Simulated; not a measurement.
Re (hcp (Mg type), P6_3/mmc) at seven volumes, the unnamed program at the LDA level (PAW), shape and atoms relaxed at each. One row is withheld.

```json
[
 {"V (Å³/atom)": "13.044", "P (GPa)": "46.89"},
 {"V (Å³/atom)": "13.474", "P (GPa)": "28.69"},
 {"V (Å³/atom)": "13.904", "P (GPa)": "13.19"},
 {"V (Å³/atom)": "14.334", "P (GPa)": "0.01"},
 {"V (Å³/atom)": "14.764", "P (GPa)": "-11.21"},
 {"V (Å³/atom)": "15.195", "P (GPa)": "-20.73"},
 {"V (Å³/atom)": "15.625", "P (GPa)": "?"}
]
```

Problem. Fit the shown pressures and predict the withheld one.

Solution. Third-order Birch–Murnaghan: P = (3/2)B₀(x^(7/2) − x^(5/2))[1 + (3/4)(B′ − 4)(x − 1)] with x = (V₀/V)^(2/3). Least squares on the six rows gives V₀ = 14.335 Å³/atom, B₀ = 404.3 GPa, B′ = 4.37. At V = 15.625, x = 0.9442 and P = -28.87 GPa. The run itself gave -28.81 GPa.

The cell was relaxed with LDA under the symmetry of its start. No spin polarisation was allowed. Scalar-relativistic: spin–orbit coupling is off unless named, which matters more the heavier the elements.

Potentials: the earlier of the program's two PAW sets. The files were generated under PBE; for other functionals the program regenerates the frozen cores, and for LDA and PBEsol the local potential too.
